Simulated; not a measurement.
Structure search for GaPS4

Level of theory: DFT PBE, scalar-relativistic, plane waves, PAW. Settings: cutoff 420 eV, Γ-centred meshes spaced at most about 0.3 Å⁻¹, and about 0.25 Å⁻¹ or finer for metals (2π included), Gaussian smearing. No spin polarisation.

Formation energies are uncorrected and refer to the elements' standard structures at the same level. The references include black phosphorus.

Temperature and zero-point effects are left out. The comparison covers the computed candidates alone. Kohn–Sham gaps at this level usually fall short of measured ones. The zero gap of P6_3mc, P4_2/mmc may come from the functional, which often closes small gaps. The reference forms of P and S are held partly by dispersion forces, which this level lacks.

Invented guesses were relaxed alike, and ends that match in structure were merged. ΔE counts from the first row. Coordination counts S atoms around Ga and P (those within 1.25 times the shortest such distance or 1.15 times the sum of covalent radii; a plus sign parts nearer from farther groups). The ends were matched against large subsets of the Crystallography Open Database and the Materials Project, so a missing match doesn't prove that a structure is unreported.

```json
{"#": "1", "reached from": "4-connected net, bridging atoms on its edges", "type and space group": "P6_422 (No. 181)", "atoms": "18", "Å³/atom": "28.5", "coordination": "Ga 4, P 4", "ΔE (meV/atom)": "0", "gap on mesh (eV)": "0.95", "in databases": "no match"}
{"#": "2", "reached from": "4-connected net, bridging atoms on its edges, bridges bent", "type and space group": "P6_3mc (No. 186)", "atoms": "12", "Å³/atom": "40.2", "coordination": "Ga 1+3, P 4", "ΔE (meV/atom)": "282", "gap on mesh (eV)": "0.00", "in databases": "no match"}
{"#": "3", "reached from": "4-connected net, bridging atoms on its edges, bridges bent", "type and space group": "P4_2/mmc (No. 131)", "atoms": "12", "Å³/atom": "40.6", "coordination": "Ga 4, P 4", "ΔE (meV/atom)": "328", "gap on mesh (eV)": "0.00", "in databases": "no match"}
```

The lowest: Space group P6_422 (No. 181), hexagonal, a = 6.428 Å, c = 14.353 Å. Ga has 4 S at 2.30 Å; P has 4 S at 2.10 Å; around S lie 1 P at 2.10 Å and 1 Ga at 2.30 Å. Its energy over the elements is −0.157 eV/atom. It lies below the elements, which doesn't yet make it stable against other compounds or structures. The Crystallography Open Database (COD) lists this formula in space group No. 14, and no cell compared here matches those entries.

```cif
data_structure
_symmetry_space_group_name_H-M 'P 1'
_symmetry_Int_Tables_number 1
_cell_length_a 6.4280
_cell_length_b 6.4280
_cell_length_c 14.3533
_cell_angle_alpha 90.000
_cell_angle_beta 90.000
_cell_angle_gamma 120.000
_cell_volume 513.62
loop_
_atom_site_label
_atom_site_type_symbol
_atom_site_fract_x
_atom_site_fract_y
_atom_site_fract_z
_atom_site_occupancy
Ga1 Ga 0.00000 0.50000 0.33333 1
Ga2 Ga 0.50000 0.00000 0.00000 1
Ga3 Ga 0.50000 0.50000 0.66667 1
P1 P 0.50000 0.50000 0.16667 1
P2 P 0.00000 0.50000 0.83333 1
P3 P 0.50000 0.00000 0.50000 1
S1 S 0.81774 0.66333 0.24500 1
S2 S 0.84559 0.66333 0.75500 1
S3 S 0.18226 0.33667 0.24500 1
S4 S 0.15441 0.33667 0.75500 1
S5 S 0.81774 0.15441 0.42167 1
S6 S 0.18226 0.84559 0.42167 1
S7 S 0.33667 0.18226 0.08833 1
S8 S 0.33667 0.15441 0.57833 1
S9 S 0.66333 0.81774 0.08833 1
S10 S 0.66333 0.84559 0.57833 1
S11 S 0.15441 0.81774 0.91167 1
S12 S 0.84559 0.18226 0.91167 1
```

The second: Space group P6_3mc (No. 186), hexagonal, a = 6.712 Å, c = 12.373 Å. Ga is surrounded by 1 S at 2.23 Å and 3 S at 2.43 Å; P has 4 S at 2.05–2.16 Å; S on a site of symmetry m is surrounded by 1 P at 2.05 Å and 1 Ga at 2.43 Å; around S on a site of symmetry 3m lie 1 P at 2.16 Å and 1 Ga at 2.23 Å. Counting S atoms around Ga and P, the first has Ga 4, P 4 and the second has Ga 1+3, P 4. Cells relaxed within their symmetry can be saddle points. Some structure types and database cells were kept out of the candidates from the start, so a known form may be missing.
